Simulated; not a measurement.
Mn:
Space group Im-3m (No. 229); a = b = c = 2.724 Å, α = β = γ = 90.00°

```
atom  site  symmetry       x       y       z
----  ----  --------  ------  ------  ------
Mn      2a      m-3m  0.0000  0.0000  0.0000
```
(The calculation used a cell of 1 atom; values per cell refer to that cell.)

Relaxed with LDA.

Q: Which orbitals make up the states near the Fermi level in plane-wave PAW LDA?

A: Within 0.5 eV of the Fermi level: Mn 3d 98 %. Projections are on Löwdin-orthogonalised atomic valence shells; empty p or d shells of many metals are not among them.

Q: Tabulate the density of states.

A: States/eV per cell of 1 atom, in 0.25 eV bins, energy from the Fermi level.

```tsv
E (eV)	total	Mn 3d	Mn 4s	Mn 3p
-7.85	0.06	0.00	0.06	0.00
-7.60	0.07	0.00	0.07	0.00
-7.35	0.09	0.00	0.08	0.00
-7.10	0.10	0.00	0.09	0.00
-6.85	0.11	0.01	0.10	0.00
-6.60	0.12	0.01	0.11	0.00
-6.35	0.14	0.02	0.12	0.00
-6.10	0.17	0.03	0.13	0.00
-5.85	0.20	0.05	0.15	0.00
-5.60	0.26	0.08	0.17	0.01
-5.35	0.58	0.34	0.22	0.01
-5.10	0.89	0.65	0.23	0.01
-4.85	1.02	0.79	0.21	0.01
-4.60	1.21	0.99	0.20	0.01
-4.35	1.59	1.36	0.20	0.01
-4.10	1.06	0.95	0.10	0.01
-3.85	0.81	0.75	0.04	0.00
-3.60	0.51	0.48	0.01	0.00
-3.35	2.01	1.96	0.01	0.01
-3.10	2.00	1.94	0.02	0.01
-2.85	1.53	1.45	0.04	0.01
-2.60	1.53	1.41	0.06	0.01
-2.35	1.83	1.64	0.12	0.01
-2.10	2.14	1.90	0.16	0.01
-1.85	1.45	1.30	0.09	0.01
-1.60	0.66	0.55	0.06	0.00
-1.35	0.55	0.46	0.05	0.00
-1.10	0.56	0.48	0.04	0.00
-0.85	0.64	0.57	0.03	0.00
-0.60	0.86	0.80	0.02	0.00
-0.35	1.43	1.38	0.02	0.00
-0.10	1.89	1.85	0.02	0.00
0.15	2.27	2.23	0.01	0.00
0.40	2.66	2.63	0.01	0.00
0.65	3.28	3.24	0.03	0.00
0.90	1.80	1.72	0.06	0.00
1.15	1.30	1.20	0.07	0.00
1.40	1.14	1.04	0.07	0.00
1.65	1.09	1.00	0.07	0.00
1.90	0.65	0.56	0.07	0.00
2.15	0.33	0.24	0.08	0.00
2.40	0.30	0.18	0.09	0.00
2.65	0.29	0.16	0.10	0.00
2.90	0.28	0.14	0.10	0.00
3.15	0.27	0.13	0.10	0.00
3.40	0.27	0.11	0.10	0.00
3.65	0.26	0.10	0.10	0.00
3.90	0.26	0.09	0.10	0.00
4.15	0.25	0.08	0.10	0.00
4.40	0.24	0.07	0.10	0.00
4.65	0.24	0.06	0.09	0.00
```

This is a known high-temperature phase of the composition, computed here at zero pressure and temperature. The LDA relaxation kept the symmetry of its start; whether a distortion lowers the energy is not shown. The workflow began spin-polarised and lost its moments.

Potentials: the later of the program's two PAW sets.
